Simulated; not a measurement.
Starting cell, MgSe (rock salt):

```xyz
4
Lattice="0.0000 5.5084 5.5084 2.7542 2.7542 5.5084 2.7542 2.7542 0.0000" Properties=species:S:1:pos:R:3 pbc="T T T"
Se     0.0000     0.0000     0.0000
Se     2.7542     5.5084     2.7542
Mg     2.7542     2.7542     2.7542
Mg     2.7542     5.5084     5.5084
```

The atoms are displaced by Q × the pattern below (from a DFPT mode at X = (0.5, 0.5, 0.0), largest move 1; Q in Å), at fixed cell. (q is in reciprocal vectors of the primitive cell; the cell shown is doubled to hold the pattern.)

| atom | x | y | z |
|---|---|---|---|
| Se1 | 0.000 | 0.000 | 0.433 |
| Se2 | 0.000 | 0.000 | -0.433 |
| Mg3 | 0.000 | 0.000 | -1.000 |
| Mg4 | 0.000 | 0.000 | 1.000 |

Computed with PBE (plane waves to 420 eV, PAW, scalar-relativistic). k mesh 10×10×10 (Γ-centred), Fermi-Dirac smearing 0.05 eV. E stands for the smeared free energy. MgSe was relaxed with its symmetry unable to fall. ΔE is measured from the undisplaced structure.

```json
[
 {"Q (Å)": "-0.180", "ΔE (meV/cell)": "225.2"},
 {"Q (Å)": "-0.150", "ΔE (meV/cell)": "150.6"},
 {"Q (Å)": "-0.120", "ΔE (meV/cell)": "93.4"},
 {"Q (Å)": "-0.090", "ΔE (meV/cell)": "51.2"},
 {"Q (Å)": "-0.060", "ΔE (meV/cell)": "withheld"},
 {"Q (Å)": "-0.030", "ΔE (meV/cell)": "5.5"},
 {"Q (Å)": "0.000", "ΔE (meV/cell)": "0.0"},
 {"Q (Å)": "0.030", "ΔE (meV/cell)": "5.5"},
 {"Q (Å)": "0.060", "ΔE (meV/cell)": "withheld"},
 {"Q (Å)": "0.090", "ΔE (meV/cell)": "51.2"},
 {"Q (Å)": "0.120", "ΔE (meV/cell)": "93.4"},
 {"Q (Å)": "0.150", "ΔE (meV/cell)": "150.6"},
 {"Q (Å)": "0.180", "ΔE (meV/cell)": "225.2"}
]
```

**Question.** Fit an even polynomial form (powers 2, 4) to the given rows and predict ΔE at Q = -0.060.

**Answer.** Least squares on the 11 given rows: ΔE = (6112)·Q² + (25880)·Q⁴, in meV/cell with Q in Å; root-mean-square residual 0.02 meV/cell. At -0.060 the fit gives 22.3 meV/cell; the calculation gives 22.3 meV/cell, the same to the digits shown. The quadratic term alone would give 22.0 meV/cell.

(For displaced atoms, the force is minus the slope of the energy, and its curvature is a force constant, which sets phonon frequencies.)
